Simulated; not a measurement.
**Question.** Each is relaxed and computed with plane-wave PAW LDA. Which is the only one with a gap?
A) Ga2BiAs, P-4m2 (Ga on 2g, Bi on 1a, As on 1c)
B) AsSe, P2_1/c (Pearson symbol mP32)
C) YAs, rock salt
D) LaAs, rock salt

**Answer.** B, AsSe, P2_1/c (Pearson symbol mP32). AsSe: gap 0.60 eV (indirect); YAs: metal; LaAs: metal; Ga2BiAs: metal. Standing as an ambient phase not checked: AsSe, P2_1/c (Pearson symbol mP32); YAs, rock salt; LaAs, rock salt; Ga2BiAs, P-4m2 (Ga on 2g, Bi on 1a, As on 1c). Weakly bound layers, chains or molecules computed without a dispersion correction, so cells and soft constants are ill determined: AsSe, P2_1/c (Pearson symbol mP32). All cells were relaxed under the symmetry of their starts (and spin orders); stability against distortions was not tested throughout. Rows with no word on spin ran without spin polarisation. Spin–orbit coupling is left out wherever it is not named.

Potentials: the later of the program's two PAW sets.
